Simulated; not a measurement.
Nb2OTe2:
```xyz
5
Lattice="4.1657 0.0000 0.0000 0.0000 4.1657 0.0000 0.0000 0.0000 34.0000" Properties=species:S:1:pos:R:3 pbc="T T F"
O      0.0000     0.0000    17.0000
Nb     2.0829     0.0000    17.0000
Nb     0.0000     2.0829    17.0000
Te     2.0829     2.0829    19.0494
Te     2.0829     2.0829    14.9506
```
The layer is periodic in x and y and isolated along z.

Relaxed with PBE. Special points in fractions of this cell's reciprocal vectors: M (0.500, 0.500, 0.000); Γ (0.000, 0.000, 0.000); X (0.000, 0.500, 0.000).

Problem. List the band energies nearest the Fermi level at these points for PBE with spin–orbit coupling (plane waves, PAW).

Solution. In eV from the Fermi level; about four levels below and three above (degenerate sets whole), none deeper than 8.9 eV; points with the same levels are listed once.

| k | below | above |
|---|---|---|
| M | -1.15 -1.15 -1.09 -1.09 | 1.11 1.11 1.44 1.44 |
| Γ | -1.15 -1.15 -0.96 -0.96 | 0.07 0.07 0.68 0.68 |
| X | -0.48 -0.48 -0.34 -0.34 | 0.23 0.23 0.65 0.65 |

Space group P4/mmm (V2Se2O-type). The layer was typed in or built on a layer type; whether it exists free-standing was not checked. The PBE relaxation kept the symmetry of its start. At this level the flat layer is dynamically unstable (imaginary phonons). The workflow began spin-polarised and lost its moments.

Potentials: the later of the program's two PAW sets.
